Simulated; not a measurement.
Data:

Co$_{3}$Sn$_{2}$S$_{2}$:
```
Co3Sn2S2
1.0
    2.68064     1.54767     4.33734
   -2.68064     1.54767     4.33734
    0.00000    -3.09534     4.33734
Co S Sn
3 2 2
Cartesian
  0.00000  -1.54767   2.16867
  1.34032   0.77383   2.16867
 -1.34032   0.77383   2.16867
  0.00000   0.00000   3.64937
  0.00000   0.00000   9.36265
  0.00000   0.00000   6.50601
  0.00000   0.00000   0.00000
```
The run is spin-polarised, in the one order tried: ferromagnetic.

This is the r²SCAN-relaxed structure.

Task: All from DFT-r²SCAN with PAW potentials, unless another level is named. Estimate the Bader charges.

Result: Co +0.08, S -0.78, Sn +0.64 to +0.67 e.

Space group R-3m. The workflow started from an entry of the Crystallography Open Database (COD). Whether it is the stable phase at ambient conditions was not checked. Symmetry was held in the r²SCAN relaxation; its stability against distortions is not shown here. Spin order of the final state: ferromagnetic, the only order run, not a proven ground state. Other orbital occupations within this spin state were not tried. No Hubbard U is applied. For itinerant 3d metals, meta-GGAs of the SCAN family and hybrids are commonly reported to give too large moments. Spin–orbit coupling is left out wherever it is not named.

Potentials: the later of the program's two PAW sets.
